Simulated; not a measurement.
W2H2NO2:
```
CELL_PARAMETERS angstrom
      2.81220     0.00000     0.00000
     -1.40610     2.43544     0.00000
      0.00000     0.00000    42.00000
ATOMIC_POSITIONS crystal
  H  0.33333 0.66667 0.40611
  O  0.33333 0.66667 0.42956
  W  0.66667 0.33333 0.46446
  N  0.00000 0.00000 0.50000
  W  0.33333 0.66667 0.53554
  O  0.66667 0.33333 0.57044
  H  0.66667 0.33333 0.59389
```
The layer is periodic in x and y and isolated along z.

In-plane strain on the PBE-relaxed layer, atoms relaxed; the unnamed program at the PBE level (PAW). Strained cells keep their symmetry and size, so buckling under compression is not allowed; words on stability below refer to the unstrained layer.

| strain x / y (%) | ΔE (meV/atom) | tension xx (N/m) | tension yy (N/m) | thickness (Å) | work function (eV) |
|---|---|---|---|---|---|
| -4 / -4 | 56.4 | -25.88 | -25.88 | 7.99 | 2.75 |
| -2 / -2 | 13.0 | -11.32 | -11.32 | 7.94 | 2.66 |
| -1 / 0 | 1.0 | -3.26 | -1.85 | 7.90 | 2.61 |
| 0 / 0 | 0.0 | 0.00 | 0.00 | 7.89 | 2.60 |
| 1 / 0 | 0.9 | 3.07 | 1.68 | 7.87 | 2.59 |
| 2 / 2 | 11.1 | 8.57 | 8.57 | 7.82 | 2.56 |
| 4 / 4 | 41.3 | 15.02 | 15.02 | 7.75 | 2.55 |

Space group P-3m1 (M2XT2 MXene (fcc sites)-type). The layer was typed in or built on a layer type; whether it exists free-standing was not checked. Symmetry was held in the PBE relaxation; whether a distortion lowers the energy is not shown. The workflow began spin-polarised and lost its moments. No Hubbard U is applied. Scalar-relativistic: spin–orbit coupling is off unless named, which matters more the heavier the elements.

Potentials: the later of the program's two PAW sets.
